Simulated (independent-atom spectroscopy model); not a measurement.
Line intensities are computed for a thin foil, without absorption or detector efficiency. Only a fixed set of main lines is modelled (Kα, Kβ; from Sc Lℓ, Lη, Lα, Lβ1-4,6,15, Lγ1-3; from Gd Mα and Mβ, which are rough), and Siegbahn partners within 80 eV are merged at their weighted mean. Lines under 0.5 % are left out. Conditions: 60 keV beam, spectrum up to 40 keV.

Question: Which composition gives this spectrum?

```tsv
energy (keV)	relative intensity
1.902	3.8
1.996	1.1
2.166	100.0
2.257	35.8
2.312	0.64
2.329	8.1
2.367	2.4
2.462	0.88
2.664	1.2
3.335	2.4
3.606	0.79
3.768	62.4
4.029	27.9
4.101	11.3
4.302	8.3
4.572	3.8
4.829	2.4
16.521	9.4
16.615	17.9
18.617	4.5
18.952	0.67
27.202	2.3
27.472	4.3
30.978	1.2
```

In this model the signal per atom, relative to the largest, is 1.00 for the peak at 2.166, 0.780 for the peak at 3.768.

A. NbTe₂
B. Nb₂Te₃
C. Nb₅Te₄
D. NbTe₄

Answer: C. Assignments: 1.902 Nb Lℓ, 1.996 Nb Lη, 2.166 Nb Lα1,2, 2.257 Nb Lβ1, 2.312 Nb Lβ6, 2.329 Nb Lβ3,4, 2.367 Nb Lβ2,15, 2.462 Nb Lγ1, 2.664 Nb Lγ2,3, 3.335 Te Lℓ, 3.606 Te Lη, 3.768 Te Lα1,2, 4.029 Te Lβ1, 4.101 Te Lβ3,4, 4.302 Te Lβ2,15, 4.572 Te Lγ1, 4.829 Te Lγ2,3, 16.521 Nb Kα2, 16.615 Nb Kα1, 18.617 Nb Kβ1,3, 18.952 Nb Kβ2, 27.202 Te Kα2, 27.472 Te Kα1, 30.978 Te Kβ1,3. Intensity over signal per atom gives Nb 100.0/1.00 ≈ 100, Te 62.4/0.780 ≈ 80, in the ratio 5 : 4.
